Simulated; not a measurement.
**Question.** ScS (rock salt, Fm-3m) is relaxed with plane-wave PAW PBE. What lattice parameters of the conventional cell result?

**Answer.** a = 5.217 Å.

**Question.** Is it a metal or does it have a gap at this level?

**Answer.** No gap at this level.

The workflow started from an entry of the Crystallography Open Database (COD). Its standing as an ambient phase is unchecked. Symmetry was held in the PBE relaxation; whether a distortion lowers the energy is not shown. The run is not spin-polarised. With an odd number of electrons in the cell and no spin polarisation, the count alone makes it a metal.

Potentials: the later of the program's two PAW sets.
